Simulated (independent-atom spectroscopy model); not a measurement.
**Ir: photoelectron survey**

Material: Ir, density 22.42 g/cm³ (nominal value). Simulated survey. Each area is atoms × Dirac-Hartree-Slater cross section × dipole angular factor (unpolarised light) × TPP-2M mean free path, with flat transmission and tabulated elemental binding energies, so there are no chemical shifts. The TPP-2M gap parameter is set to 0, which shortens the paths if the solid is an insulator. At this photon energy non-dipole terms are ignored and TPP-2M is extrapolated. Listed are full shells bound by more than 14 eV, with kinetic energy above 150 eV and area above 1 % of the strongest (a doublet is listed only if both partners pass the cuts on binding and kinetic energy, and then whole if its stronger partner passes 1 %); Auger lines and the 2s levels of N, O and F are left out, and shallow levels are bands in real solids.

Conditions: photon energy 5414.7 eV, 45° between source and analyser.

Peaks as binding energy (eV) (assignment, relative intensity): 48.0 (Ir 5p3/2, 4.2), 60.8 (Ir 4f7/2, 4.1), 63.0 (Ir 5p1/2, 2.4), 63.8 (Ir 4f5/2, 3.3), 95.2 (Ir 5s, 2.2), 296.3 (Ir 4d5/2, 24.8), 311.9 (Ir 4d3/2, 18.2), 495.8 (Ir 4p3/2, 24.4), 577.8 (Ir 4p1/2, 13.1), 691.1 (Ir 4s, 10.1), 2040.0 (Ir 3d5/2, 100.0), 2116.0 (Ir 3d3/2, 72.0), 2551.0 (Ir 3p3/2, 69.4), 2909.0 (Ir 3p1/2, 31.9), 3174.0 (Ir 3s, 19.4).
